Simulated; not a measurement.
The relaxed structure here is a generated cell of InSb: the first start was made by placing the elements on the sites of a structure type, and the end was not matched to a known phase here, so it may be hypothetical. Known forms of InSb include space group No. 216.

A relaxed structure of InSb. Calculation: PBEsol (plane waves to 420 eV, PAW, scalar-relativistic).

```cif
data_In2Sb2
_chemical_formula_sum 'In2 Sb2'
_space_group_name_H-M_alt 'P 1'
_space_group_IT_number 1
_cell_length_a 7.88690
_cell_length_b 7.88690
_cell_length_c 7.88690
_cell_angle_alpha 34.958
_cell_angle_beta 34.958
_cell_angle_gamma 34.958
loop_
_space_group_symop_operation_xyz
  'x, y, z'
loop_
_atom_site_label
_atom_site_type_symbol
_atom_site_fract_x
_atom_site_fract_y
_atom_site_fract_z
_atom_site_occupancy
In1 In 0.32297 0.32297 0.32297 1
Sb1 Sb 0.80790 0.80790 0.80790 1
Sb2 Sb 0.19210 0.19210 0.19210 1
In2 In 0.67703 0.67703 0.67703 1
```

Problem. Determine the symmetry and give the standard cell with its independent sites.

Solution. Space group R-3m, hexagonal axes (No. 166); a = b = 4.7378 Å, c = 22.1921 Å, α = β = 90.00°, γ = 120.00°

```
atom  site  symmetry       x       y       z
----  ----  --------  ------  ------  ------
In      6c        3m  0.0000  0.0000  0.3230
Sb      6c        3m  0.0000  0.0000  0.1921
```

Problem. Give the shortest distances between elements (the closest pairs, up to four, under 3.6 Å).

Solution. In–In 2.77 Å; In–Sb 2.90 Å; Sb–Sb 2.96 Å.

```yaml
volume_per_atom: 35.95 Å³
band_gap: zero (metallic)
Density of states at the Fermi level: about 0.54 states/eV/atom (0.05 eV Fermi–Dirac broadening, 12×12×12 k-mesh)
```

No spin polarisation in the result.

The run could not lose the symmetry of its start: the end is stationary, and may be a saddle point rather than a minimum.

It was reached from a disturbed copy of a F-43m (No. 216) cell (zinc blende type), against which it lies +0.34 eV/atom.
